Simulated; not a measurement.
GaN (wurtzite, space group No. 186) at seven volumes, PBE (plane waves, PAW), shape and atoms relaxed at each. One row is withheld.

```csv
V (Å³/atom),P (GPa),gap on the k-mesh (eV)
10.700,20.00,2.33
11.053,12.23,2.12
11.405,5.62,1.91
11.758,0.00,1.71
12.111,-4.77,1.51
12.463,-8.81,1.33
12.816,?,?
```

Fit the shown pressures and predict the withheld one.

P = (3/2)B₀(x^(7/2) − x^(5/2))[1 + (3/4)(B′ − 4)(x − 1)] with x = (V₀/V)^(2/3). Least squares on the six rows gives V₀ = 11.759 Å³/atom, B₀ = 172 GPa, B′ = 4.41. At V = 12.816, x = 0.9442 and P = -12.25 GPa. The run itself gave -12.24 GPa.

Do the same for the gap.

A parabola in y = ln(V/V₀) gives E_g = 1.71 + (-6.6)y + (0)y² eV; at y = 0.0861 that is 1.14 eV. The run gave 1.14 eV.

Space group P6_3mc (wurtzite). Symmetry was held in the PBE relaxation. Scalar-relativistic: spin–orbit coupling is off unless named, which matters more the heavier the elements.

Potentials: the later of the program's two PAW sets.
